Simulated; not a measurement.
Crystals of one structure type (rock salt), relaxed and computed with DFT-r²SCAN with PAW potentials.

```csv
crystal,a (Å),gap (eV),ΔH_f (eV/atom),"spin order, net moment (μB/atom)"
VN,4.104,none,-1.14,ferromagnetic; net 0.17
YN,?,?,?,not spin-polarised
ZrN,4.586,none,-1.93,not spin-polarised
LaN,5.305,0.20,-1.51,not spin-polarised
```

**Question.** Some entries are withheld; supply them.

**Answer.** 
- YN, a (Å): 4.896
- YN, gap (eV): 0.58
- YN, ΔH_f (eV/atom): -1.97

Spin orders computed, not proven ground states: VN, rock salt ferromagnetic. Built on a structure type that need not be the filed one of that space group: LaN, rock salt. Standing as an ambient phase not checked: LaN, rock salt. All cells were relaxed under the symmetry of their starts (and spin orders); stability against distortions was not tested throughout. Named crystals with no word on spin ran without spin polarisation. Scalar-relativistic: spin–orbit coupling is off unless named, which matters more the heavier the elements.

Potentials: the earlier of the program's two PAW sets. The files were generated under PBE; for other functionals the program regenerates the frozen cores, and for LDA and PBEsol the local potential too.

Formation energies count from the lowest solids of the elements computed at the same level, not from gases.
